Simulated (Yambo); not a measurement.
Yambo run on TlCl (rock salt, space group Fm-3m, No. 225). The wavefunctions are PBE (stringent potentials; Quantum ESPRESSO, PseudoDojo norm-conserving, 90 Ry, without SOC) ones on a 4×4×4 mesh (14 occupied bands); a = b = c = 4.477 Å, α = β = γ = 60.00°.

Yambo input:

```
rim_cut
gw0
dyson
el_el_corr
HF_and_locXC
cohsex
em1s
RandQpts= 1000000
RandGvec= 1 Ry
EXXRLvcs= 90.4 Ry
VXCRLvcs= 361.6 Ry
Chimod= "HARTREE"
% BndsRnXs
 5 | 288 |
%
NGsBlkXs= 15 Ry
% LongDrXs
 1.0 | 1.0 | 1.0 |
%
ExtendOut
% QPkrange
 3 | 3 | 14 | 15 |
%
```

k points by index: 3 = L.

Table of the .qp output:

```
#    K-point    Band    Eo [eV]    E [eV]    E-Eo [eV]    Vxc [eV]    Vnlxc [eV]    Sc|Eo [eV]    Re(Z)    Im(Z)
#
    3    14    0.000000    -3.826585    -3.826585    -14.92559    -17.45031    -1.301864    1.000000    0.000000
    3    15    2.243363    1.206284    -1.037079    -8.410950    -5.043188    -4.404841    1.000000    0.000000
```
(The two width columns are left out.) Convergence of these settings isn't established.

Geometry relaxed with PBEsol.

This is not the ordinary phase of the substance; no match was found in the copy of COD used, and its stability was not checked.
